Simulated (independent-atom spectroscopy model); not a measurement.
## Photoelectron survey of NdAs₂Pd₂

Material: NdAs₂Pd₂, density 8.814 g/cm³ (from a DFT-relaxed cell). Peak areas are calculated for a homogeneous solid (computed cross sections, dipole angular factors, TPP-2M paths, tabulated binding energies of the elements, no chemical shifts). The TPP-2M gap parameter is set to 0, which shortens the paths if the solid is an insulator. At this photon energy non-dipole terms are ignored and TPP-2M is extrapolated. Listed are full shells bound by more than 14 eV, with kinetic energy above 150 eV and area above 1 % of the strongest (a doublet is listed only if both partners pass the cuts on binding and kinetic energy, and then whole if its stronger partner passes 1 %); Auger lines and the 2s levels of N, O and F are left out, and shallow levels are bands in real solids.

Conditions: photon energy 5414.7 eV, 60° between source and analyser.

```csv
binding energy (eV),assignment,relative intensity
21.1,Nd 5p,1.8
50.9,Pd 4p3/2,4.4
55.7,Pd 4p1/2,2.5
87.1,Pd 4s,3.6
120.5,Nd 4d,7.2
141.2,As 3p3/2,5.9
146.2,As 3p1/2,3.2
204.7,As 3s,6.9
224.6,Nd 4p3/2,7.9
243.3,Nd 4p1/2,4.4
319.2,Nd 4s,4.4
335.2,Pd 3d5/2,8.1
340.5,Pd 3d3/2,5.8
532.3,Pd 3p3/2,26.3
559.9,Pd 3p1/2,14.5
671.6,Pd 3s,17.4
980.4,Nd 3d5/2,20.4
1003.3,Nd 3d3/2,14.8
1297.0,Nd 3p3/2,31.4
1323.6,As 2p3/2,37.3
1359.1,As 2p1/2,20.1
1403.0,Nd 3p1/2,16.9
1527.0,As 2s,34.5
1575.0,Nd 3s,14.4
3173.0,Pd 2p3/2,100.0
3330.0,Pd 2p1/2,52.4
3604.0,Pd 2s,39.4
```

Problem. How do the shares of the listed intensity compare with the atomic fractions?

Solution. Pd: 54.2 % of the intensity, 40.0 % of the atoms; Nd: 24.4 % of the intensity, 20.0 % of the atoms; As: 21.3 % of the intensity, 40.0 % of the atoms. Subshell cross sections and mean free paths differ from peak to peak.
